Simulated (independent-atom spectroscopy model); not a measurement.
Calculated for a thin film: kinematic factor at the mean atomic weight, Rutherford cross section in the laboratory frame with L'Ecuyer screening, area = atoms × cross section. Energy loss, isotope splitting and nuclear resonances are left out, resolution is ideal, and atoms about as light as the ion give no peak. Conditions: 3 MeV ⁷Li ions, scattering angle 160°.

Question: Which composition gives this spectrum?

```
energy (keV)  relative intensity
        2398                51.7
        2568               100.0
```

In this model the signal per atom, relative to the largest, is 0.517 for the peak at 2398, 1.00 for the peak at 2568.

A. LuSb
B. Lu₂Sb
C. Lu₃Sb
D. LuSb₂

Answer: A. Assignments: 2398 Sb, 2568 Lu. Intensity over signal per atom gives Sb 51.7/0.517 ≈ 100, Lu 100.0/1.00 ≈ 100, in the ratio 1 : 1.
